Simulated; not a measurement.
## Be₃Cd₂O₃: a first pass over candidate cells

Level of theory: DFT PBE, scalar-relativistic, plane waves, PAW. Each cell gets a short relaxation within its symmetry: 420 eV, a coarse mesh through Γ, smearing of 0.2 eV, at most 16 steps to 0.08 eV/Å and 0.8 GPa. No spin polarisation. Energies are free energies per atom, good to about 0.1 eV/atom between metallic cells, end volumes are rough, and groups of ends are read at 0.1 Å.

The candidates are structure types from databases with the species swapped, cells proposed by chemical analogy and random cells on Wyckoff sites, with guessed sizes. Not shown: 3 further candidates, unfinished, in doubt or set aside.

```tsv
#	made from	sites	V start (Å³/atom)
1	proposed by analogy (P3m1)	Be 1b, 1c, 1b; Cd 1a, 1a; O 1c, 1b, 1c	11.4
2	proposed by analogy (P-62m)	Be 3f; Cd 2d; O 3f	11.5
3	random sites (P6/mmm)	Be 3g; Cd 2d; O 3f	13.4
4	proposed by analogy (R3m)	Be 3a, 3a, 3a; Cd 3a, 3a; O 3a, 3a, 3a	10.7
5	random sites (P-62m)	Be 3g; Cd 1a, 1b; O 3f	12.6
6	Nb3V3Ir2 cell (R32)	Be 9d; Cd 6c; O 9e	12.8
7	random sites (Imm2)	Be 4c, 2a; Cd 4d; O 4c, 2b	14.2
8	proposed by analogy (P-6m2)	Be 2h, 1a; Cd 2i; O 2g, 1c	11.4
9	Y2In3Pb3 cell (Pmmm)	Be 2t, 1g; Cd 2q; O 1e, 1d, 1b	12.3
10	proposed by analogy (P3m1)	Be 1a, 1b, 1a; Cd 1a, 1c; O 1a, 1b, 1b	10.7
11	random sites (P6/mmm)	Be 3f; Cd 2d; O 3g	13.6
12	random sites (P4/mmm)	Be 2f, 1b; Cd 2g; O 2g, 1c	13.6
13	random sites (R-3m)	Be 9e; Cd 3a, 3b; O 9d	14.6
14	random sites (P3m1)	Be 3d; Cd 1a, 1c; O 3d	12.4
15	Nb2Al3Ga3 cell (P-4m2)	Be 2g, 1b; Cd 2g; O 1d, 1a, 1c	11.2
16	random sites (P2/m)	Be 2n, 1c; Cd 1f, 1h; O 2m, 1a	14.4
17	random sites (P3m1)	Be 1a, 1b, 1c; Cd 1a, 1c; O 1b, 1c, 1b	14.8
18	random sites (P-3m1)	Be 3f; Cd 2d; O 2c, 1b	13.0
19	La2Sn3Pb3 cell (Pmmm)	Be 2t, 1e; Cd 2q; O 1g, 1b, 1d	11.8
20	Nb3V3Ir2 cell (R32)	Be 9e; Cd 6c; O 9d	12.8
21	random sites (P6/mmm)	Be 1a, 2c; Cd 2d; O 3f	14.7
22	random sites (R-3m)	Be 9d; Cd 3b, 3a; O 9e	13.3
23	Zr2Zn3Ga3 cell (Pmmm)	Be 2t, 1d; Cd 2q; O 1b, 1g, 1e	11.9
24	random sites (P6/mmm)	Be 2c, 1a; Cd 2d; O 3g	14.4
25	K3Sb2Au3 cell (R-3m)	Be 9e; Cd 6c; O 3b, 6c	12.6
26	random sites (R-3m)	Be 9e; Cd 6c; O 9d	13.8
27	Ti3In3Rh2 cell (P-62m)	Be 3f; Cd 2c; O 3g	11.7
28	random sites (R-3m)	Be 3b, 6c; Cd 6c; O 9e	13.3
29	Pr2Tl3In3 cell (Pmmm)	Be 1e, 1d, 1b; Cd 2q; O 2t, 1g	11.3
30	Zr2Se3S3 cell (Pm)	Be 1b, 1a, 1b; Cd 1b, 1a; O 1a, 1b, 1a	12.4
```

Problem. Rank the ends, and say which starts fall together.

Solution. The lowest end has space group P3m1 (No. 156) and 13.0 Å³/atom; only candidate 10 reaches it. The lowest start before relaxing, candidate 8, ends close behind. 4 other ends lie within 0.1 eV/atom of it, so the top isn't resolved yet.

```
 #  E start (eV/atom)  E end (eV/atom)  end group  V end (Å³/atom)       finished  same end as
10               0.18             0.00       P3m1             13.0            yes            -
 8               0.07             0.01      P-6m2             13.3            yes            -
 4               0.19             0.01        R3m             13.2  stopped early            -
 1               0.17             0.05       P3m1             14.4  stopped early            -
 2               0.46             0.09      P-62m             16.7            yes            -
30               2.60             0.51         Pm             13.8  stopped early            -
 7               2.10             0.61       Imm2             13.1  stopped early            -
20               2.16             0.62        R32             14.4  stopped early            -
 6               2.16             0.62        R32             14.4  stopped early           20
 3               4.40             0.73     P6/mmm             26.4  stopped early            -
11               6.10             0.87     P6/mmm             19.8  stopped early            -
14               9.89             0.89       P3m1             16.7  stopped early            -
21               1.62             0.93     P6/mmm             18.2            yes            -
15               2.39             0.93      P-4m2             12.6  stopped early            -
28               1.75             0.98       R-3m             14.0            yes            -
27               2.26             1.04      P-62m             13.1  stopped early            -
12               7.18             1.05     P4/mmm             15.8  stopped early            -
29               2.26             1.21       Pmmm             10.4  stopped early            -
17               2.36             1.22       P3m1             12.0  stopped early            -
19               2.23             1.58       Pmmm             11.6  stopped early            -
18               2.18             1.63      P-3m1             15.1  stopped early            -
 9               2.26             1.65       Pmmm             11.2  stopped early            -
23               2.27             1.67       Pmmm             11.2  stopped early            9
25               2.77             1.69       R-3m             11.6  stopped early            -
13               2.00             1.77       R-3m             11.4            yes            -
22               2.28             1.77       R-3m             11.4            yes           13
16               2.51             2.01       P2/m             14.3            yes            -
26               3.20             2.27       R-3m             14.0            yes            -
 5               3.07             2.53      P-62m             12.9            yes            -
24               5.71             3.03     P6/mmm             26.4            yes            -
```

Energies count from the lowest end; groups are read at 0.1 Å. Cells stopped early, at the step cap or the time limit, are upper bounds. Ends are matched loosely, so a merged end can be a slightly distorted copy, and ends listed apart can be strained forms of one structure.

No dispersion correction is applied, so the spacing and binding between layers, chains or molecules are poorly described (P3m1, P-6m2, P-62m, P6/mmm), and this can change margins and order among such cells. The runs shown took about 36 CPU minutes on Intel(R) Xeon(R) Processor @ 2.70GHz, a shared host. Some types were kept out of the candidates beforehand, so the set may lack a known form.
